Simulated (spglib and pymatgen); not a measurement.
BRh: one structure

A powder of BRh is hexagonal.

Simulated powder pattern, Mo Kα, λ = 0.71073 Å (kinematic, ideal powder, no thermal factors, no anomalous dispersion; the 18 strongest lines at most, above 1 %, up to 2θ = 45°):

| 2θ (°) | I/Imax (%) |
|---|---|
| 13.96 | 20 |
| 17.17 | 100 |
| 19.99 | 13 |
| 24.30 | 28 |
| 24.46 | 15 |
| 28.13 | 3.0 |
| 29.91 | 19 |
| 31.66 | 19 |
| 33.39 | 13 |
| 34.75 | 5.0 |
| 37.50 | 2.3 |
| 38.90 | 16 |
| 40.62 | 1.8 |
| 41.72 | 6.4 |
| 42.76 | 4.5 |
| 42.86 | 5.0 |
| 43.15 | 1.4 |

What lattice and cell parameters give these lines?

Centring P, a = b = 3.377 Å, c = 4.096 Å, α = β = 90.00°, γ = 120.00°. Lines: 13.96° (1 0 -1 0), 17.17° (1 0 -1 1), 19.99° (0002), 24.30° (1 1 -2 0), 24.46° (1 0 -1 2), 28.13° (2 0 -2 0), 29.91° (2 0 -2 1), 31.66° (1 1 -2 2), 33.39° (1 0 -1 3), 34.75° (2 0 -2 2), 37.50° (2 1 -3 0), 38.90° (2 1 -3 1), 40.62° (0004), 41.72° (2 0 -2 3), 42.76° (3 0 -3 0), 42.86° (2 1 -3 2), 43.15° (1 0 -1 4). The structure behind the pattern has space group P6₃/mmc (No. 194); the lines alone need not fix it.

The structure is the DFT-relaxed one (GGA, GGA+U or r2SCAN) of Materials Project entry mp-567164. (spglib and pymatgen; tolerance 0.01 Å.)
